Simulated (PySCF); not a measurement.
A molecule has these computed properties:

| Property | Value |
|---|---|
| mean static polarisability (PBE0/def2-TZVP, PySCF; gas phase, geometry B3LYP-D3(BJ)/def2-SVP) | 74.2 bohr³ |
| mean static polarisability (PBE/def2-TZVP, PySCF; gas phase, geometry B3LYP-D3(BJ)/def2-SVP) | 76.6 bohr³ |
| highest occupied level (PBE0/def2-TZVP, PySCF; gas phase, geometry B3LYP-D3(BJ)/def2-SVP) | -8.73 eV |
| orbital gap (PBE0/def2-TZVP, PySCF; gas phase, geometry B3LYP-D3(BJ)/def2-SVP) | 7.68 eV |
| orbital gap (PBE/def2-TZVP, PySCF; gas phase, geometry B3LYP-D3(BJ)/def2-SVP) | 5.48 eV |
| highest occupied level (PBE/def2-TZVP, PySCF; gas phase, geometry B3LYP-D3(BJ)/def2-SVP) | -7.44 eV |
| dipole moment (PBE/def2-TZVP, PySCF; gas phase, geometry B3LYP-D3(BJ)/def2-SVP) | 0.69 D |
| dipole moment (PBE0/def2-TZVP, PySCF; gas phase, geometry B3LYP-D3(BJ)/def2-SVP) | 0.77 D |

Question: Identify it.
A) C2H6BrNZn (SMILES C[N](C)[Zn][Br])
B) HBr2ClSi (SMILES Cl[SiH](Br)Br)
C) ClI3Sn (SMILES [Cl][Sn]([I])([I])[I])
D) C3H3BrClF (SMILES C/C(Br)=C(\F)Cl)

Answer: B, HBr2ClSi (SMILES Cl[SiH](Br)Br). The others differ: ClI3Sn (SMILES [Cl][Sn]([I])([I])[I]) has orbital gap 2.32 eV (PBE/def2-TZVP, PySCF) and mean static polarisability 163 bohr³ (PBE/def2-TZVP, PySCF); C3H3BrClF (SMILES C/C(Br)=C(\F)Cl) has dipole moment 1.26 D (PBE/def2-TZVP, PySCF) and dipole moment 1.32 D (PBE0/def2-TZVP, PySCF); C2H6BrNZn (SMILES C[N](C)[Zn][Br]) has orbital gap 2.96 eV (PBE/def2-TZVP, PySCF) and highest occupied level -4.87 eV (PBE/def2-TZVP, PySCF).
